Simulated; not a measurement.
WO₂ (rutile)

```
CELL_PARAMETERS angstrom
      4.92055     0.00000     0.00000
      0.00000     4.92055     0.00000
      0.00000     0.00000     2.65474
ATOMIC_POSITIONS crystal
  W  0.00000 0.00000 0.00000
  W  0.50000 0.50000 0.50000
  O  0.78033 0.78033 0.50000
  O  0.21967 0.21967 0.50000
  O  0.71967 0.28033 0.00000
  O  0.28033 0.71967 0.00000
```

The slice is a (-1 2 0) plane (indices of the conventional cell) through the point (0.720, 0.280, 0.000) (fractional), spanned by u = [001] and v = [210] in vectors of this cell: u (2.65 Å) and v (11.00 Å, at 90° to u). It covers one period; positions are fractions (u, v).

All values below come from LDA (plane waves to 420 eV, PAW, scalar-relativistic). k mesh 10×10×17. Near the nuclei the fields are pseudised (PAW); where an atom keeps semicore shells as valence, they peak there. Spin-orbit coupling is left out, though W is heavy. The relaxation of WO2 began in P2_1/c and ended in this group. This is the undistorted rutile structure, not the ambient form: measured ambient WO2 is monoclinic (space group No. 14), with W atoms paired along the chains, which this six-atom cell has no room for. WO2 is run without spin polarisation and with no Hubbard U. WO2 was relaxed with its symmetry unable to fall.

Question: Sketch the electron localisation function (ELF) on this plane as a map.

Answer: 
```
|9999882211228899|
|4422110000001122|
|0000114455441100|
|0011448888884411|
|2211224466442211|
|8888442233224488|
|xx88773333337788|
|8855114466441155|
|11339999xx999933|
|00339999xx999933|
|0000336677663300|
|2211112244221111|
|6644115588551144|
|8888332233223388|
|6644221111112244|
|0000000011000000|
|0000000000000000|
|5544110000001144|
|9999882200228899|
|xxxx9944004499xx|
```
Scale: ten equal steps from 0.02 (start of '0') to 0.82 (end of '9'), in the order '0123456789'. Values: electron localisation function (ELF). The map has 8 points along u (two characters each, u = 0 at the left) and 20 along v (v = 0 in the bottom row). Points within 0.4 Å of a nucleus are blanked (x), as the pseudised field means little there.
